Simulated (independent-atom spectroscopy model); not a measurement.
Data sheet for ZnGa₂Se₄ from an independent-atom model

Density 5.104 g/cm³ (from a DFT-relaxed cell); formula mass 521 g/mol; mass fractions Zn 12.6 %, Ga 26.8 %, Se 60.7 %.

**X-ray optical constants.** Calculated from Henke scattering factors for independent atoms, n = 1 − δ + iβ; rough below about 100 eV and near edges. The attenuation length counts photoabsorption alone, and no critical angle is given where β exceeds 0.3 δ.

```
hν (eV)          δ          β  attenuation length (μm)  critical angle (°)
   85.9  1.053e-02  2.429e-02                   0.0473                   –
    277  6.573e-03  5.208e-03                   0.0684                   –
  392.4  4.055e-03  2.047e-03                    0.123                   –
    728  1.285e-03  2.983e-04                    0.454                2.91
   2160  1.912e-04  5.611e-05                    0.814                1.12
 2293.2  1.720e-04  4.540e-05                    0.948                1.06
 4510.8  4.550e-05  3.856e-06                     5.67               0.547
 5414.7  3.135e-05  1.955e-06                     9.32               0.454
12398.4  5.625e-06  2.824e-07                     28.2               0.192
```

The total electron density is 1.35 per Å³.

**X-ray fluorescence.** Simulated primary fluorescence of a thick homogeneous sample (Sherman equation, xraylib cascade cross sections); no secondary enhancement or detector response. Only a fixed set of main lines is modelled (Kα, Kβ; from Sc Lℓ, Lη, Lα, Lβ1-4,6,15, Lγ1-3; from Gd Mα and Mβ, which are rough), and Siegbahn partners within 80 eV are merged at their weighted mean. Lines under 1 keV or 0.3 % are left out.

Conditions: 30 keV photons, incidence 60°, take-off 40° from the surface.

```
energy (keV)  assignment  relative intensity  depth (μm)
       8.631    Zn Kα1,2                18.5          18
       9.243    Ga Kα1,2                51.8          21
       9.572    Zn Kβ1,3                 3.2          23
      10.263    Ga Kβ1,3                 6.1          18
      11.208    Se Kα1,2               100.0          12
      12.494    Se Kβ1,3                19.2          16
      12.652      Se Kβ2                 1.1          16
```

The depth is the 1/e sampling depth of each line in this geometry.

**Photoelectron survey.** Peak areas are calculated for a homogeneous solid (computed cross sections, dipole angular factors, TPP-2M paths, tabulated binding energies of the elements, no chemical shifts). The TPP-2M gap parameter is set to 0, which shortens the paths if the solid is an insulator. Listed are full shells bound by more than 14 eV, with kinetic energy above 150 eV and area above 1 % of the strongest (a doublet is listed only if both partners pass the cuts on binding and kinetic energy, and then whole if its stronger partner passes 1 %); Auger lines and the 2s levels of N, O and F are left out, and shallow levels are bands in real solids.

Conditions: photon energy 1486.7 eV, 45° between source and analyser.

| binding energy (eV) | assignment | relative intensity |
| --- | --- | --- |
| 18.7 | Ga 3d | 14.6 |
| 54.6 | Se 3d5/2 | 35.5 |
| 55.5 | Se 3d3/2 | 24.3 |
| 88.6 | Zn 3p3/2 | 11.2 |
| 91.4 | Zn 3p1/2 | 5.9 |
| 100.0 | Ga 3p3/2 | 25.2 |
| 103.5 | Ga 3p1/2 | 13.1 |
| 139.8 | Zn 3s | 5.7 |
| 159.5 | Ga 3s | 12.3 |
| 160.7 | Se 3p3/2 | 68.7 |
| 166.5 | Se 3p1/2 | 35.6 |
| 229.6 | Se 3s | 29.7 |
| 1021.8 | Zn 2p3/2 | 51.5 |
| 1044.9 | Zn 2p1/2 | 25.7 |
| 1116.4 | Ga 2p3/2 | 100.0 |
| 1143.2 | Ga 2p1/2 | 49.3 |
| 1196.2 | Zn 2s | 10.7 |
| 1299.0 | Ga 2s | 17.3 |

**Electron-excited X-ray lines.** Calculated thin-foil intensities (RBEB ionisation, xraylib yields and rates) for an ideal detector. Only a fixed set of main lines is modelled (Kα, Kβ; from Sc Lℓ, Lη, Lα, Lβ1-4,6,15, Lγ1-3; from Gd Mα and Mβ, which are rough), and Siegbahn partners within 80 eV are merged at their weighted mean. Lines under 0.5 % are left out.

Conditions: 200 keV beam, spectrum up to 20 keV.

| energy (keV) | assignment | relative intensity |
| --- | --- | --- |
| 0.884 | Zn Lℓ | 1.4 |
| 0.957 | Ga Lℓ | 2.5 |
| 0.984 | Ga Lη | 1.0 |
| 1.012 | Zn Lα1,2 | 24.2 |
| 1.035 | Zn Lβ1 | 9.4 |
| 1.098 | Ga Lα1,2 | 47.4 |
| 1.107 | Zn Lβ3,4 | 1.3 |
| 1.125 | Ga Lβ1 | 21.6 |
| 1.193 | Ga Lβ3,4 | 2.7 |
| 1.204 | Se Lℓ | 4.5 |
| 1.245 | Se Lη | 1.7 |
| 1.379 | Se Lα1,2 | 100.0 |
| 1.419 | Se Lβ1 | 42.8 |
| 1.490 | Se Lβ3,4 | 5.9 |
| 8.631 | Zn Kα1,2 | 22.7 |
| 9.243 | Ga Kα1,2 | 43.7 |
| 9.572 | Zn Kβ1,3 | 3.1 |
| 10.263 | Ga Kβ1,3 | 6.1 |
| 11.208 | Se Kα1,2 | 75.6 |
| 12.494 | Se Kβ1,3 | 11.3 |
| 12.652 | Se Kβ2 | 0.62 |
